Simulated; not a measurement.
With plane-wave PAW PBE, Te2Ru in the orthorhombic phase (Pnnm; Te on 4g, Ru on 2a) relaxes to a = 5.348 Å, b = 6.467 Å, c = 4.068 Å. Ru has 6 nearest neighbours from 2.65 Å (octahedral). Its formation energy from the elements is -0.31 eV/atom, with no fitted shifts.

The Kohn–Sham gap is 0.28 eV (indirect).

The workflow started from a Materials Project entry (that database holds measured and hypothetical structures alike); the Crystallography Open Database files this formula in space group No. 58, but the cells were not matched. Its standing as an ambient phase is unchecked. The cell was relaxed with PBE under the symmetry of its start; its stability against distortions is not shown here. The run is not spin-polarised. The references are the lowest solids computed at this level, not always the standard phases. Spin–orbit coupling is left out wherever it is not named.

Potentials: the later of the program's two PAW sets.
